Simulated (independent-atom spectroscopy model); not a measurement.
## X-ray reflectivity of Hf / MgO

Calculated: specular X-ray reflectivity by Parratt recursion with Névot-Croce roughness and Henke factors; no beam divergence or background; θ is the grazing angle of incidence, not 2θ. Photon energy 6930.3 eV; layers from the top.

```
layer  density (g/cm³)  thickness (nm)  roughness of its top (nm)
   Hf            12.95            29.4                       0.17
  MgO             3.58       substrate                       0.13
```

```
θ (°)  log₁₀ R
 0.09    -0.01
 0.13    -0.02
 0.17    -0.03
 0.21    -0.04
 0.25    -0.05
 0.29    -0.06
 0.33    -0.07
 0.37    -0.09
 0.41    -0.11
 0.45    -0.14
 0.49    -0.21
 0.53    -0.41
 0.57    -0.70
 0.61    -1.00
 0.65    -1.22
 0.69    -1.18
 0.73    -1.68
 0.77    -1.63
 0.81    -1.51
 0.85    -1.94
 0.89    -2.17
 0.93    -1.82
 0.97    -1.96
 1.01    -2.58
 1.05    -2.32
 1.09    -2.09
 1.13    -2.35
 1.17    -2.98
 1.21    -2.53
 1.25    -2.34
 1.29    -2.63
 1.33    -3.28
 1.37    -2.75
 1.41    -2.56
 1.45    -2.84
 1.49    -3.53
 1.53    -2.99
 1.57    -2.76
 1.61    -2.99
 1.65    -3.72
 1.69    -3.25
 1.73    -2.95
 1.77    -3.11
 1.81    -3.81
 1.85    -3.54
 1.89    -3.13
 1.93    -3.22
 1.97    -3.82
 2.01    -3.87
 2.05    -3.33
 2.09    -3.32
 2.13    -3.80
 2.17    -4.23
 2.21    -3.55
 2.25    -3.43
 2.29    -3.78
 2.33    -4.53
 2.37    -3.80
 2.41    -3.55
 2.45    -3.78
```

The reflectivity stays below one half from 0.53° on. Away from its ends the grid shows 12 minima deeper than 0.02 in log₁₀ R, and log₁₀ R is -3.8 at 2.45°.
